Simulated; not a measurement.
An input:

Input:
```yaml
crystal:
  lattice:
    - [-1.51, 1.51, 1.51]
    - [1.51, -1.51, 1.51]
    - [1.51, 1.51, -1.51]
  atoms:
    - { symbol: V, position: [0.0, 0.0, 0.0], spin: 2.0 }
kpoints:
  mp_grid: { grid: [15, 15, 15] }
hamiltonian:
  xc: r2scan
  dispersion: d4
  pseudopotentials: { paw: { folder: ./paw }, kind: paw }
magnetization: { spin_polarized: true }
scf:
  occupations: { method: gaussian, width: 0.1 }
relax:
  f_tol: 0.02
  max_steps: 150
  cell: {}
output: { eigenvalues: true, populations: true }
```

Problem. How many symmetry operations and irreducible k-points will the run report?

Solution. 48 operations, 120 of 3375 k-points.

Problem. With a cutoff of 500 eV, how many plane waves at Γ in the starting cell, before relaxation?

Solution. 369.

It took about 50 core-seconds (a rough figure) on shared server cores.

Space group Im-3m (bcc (W type)). Symmetry was held in the r²SCAN+D4 relaxation. The workflow began spin-polarised and lost its moments. The pairwise dispersion correction was not fitted to metals.

Potentials: the earlier of the program's two PAW sets. The files were generated under PBE; for other functionals the program regenerates the frozen cores, and for LDA and PBEsol the local potential too.

The program is a plane-wave DFT code.
